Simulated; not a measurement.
GaN (rock salt, Fm-3m) under volume change, DFT-PBE with PAW potentials, scaled uniformly.

```csv
V (Å³/atom),E − E(relaxed) (meV/atom),P (GPa)
8.844,61.5,24.58
9.136,25.8,14.97
9.428,6.1,6.86
9.719,0.0,0.00
10.011,5.4,-5.78
10.302,___,___
10.594,___,___
```

Task: Fill in the missing entries.

Result: 
- 10.302, E − E(relaxed) (meV/atom): 20.5
- 10.302, P (GPa): -10.66
- 10.594, E − E(relaxed) (meV/atom): 43.8
- 10.594, P (GPa): -14.76

Task: What does a third-order Birch–Murnaghan fit give for V₀, B₀ and B′?

Result: V₀ = 9.72 Å³/atom, B₀ = 209 GPa, B′ = 4.6.

This is a known high-pressure phase of the composition, computed here at zero pressure and temperature. Symmetry was held in the PBE relaxation; phonons on a q-mesh show no instability.

Potentials: the later of the program's two PAW sets.
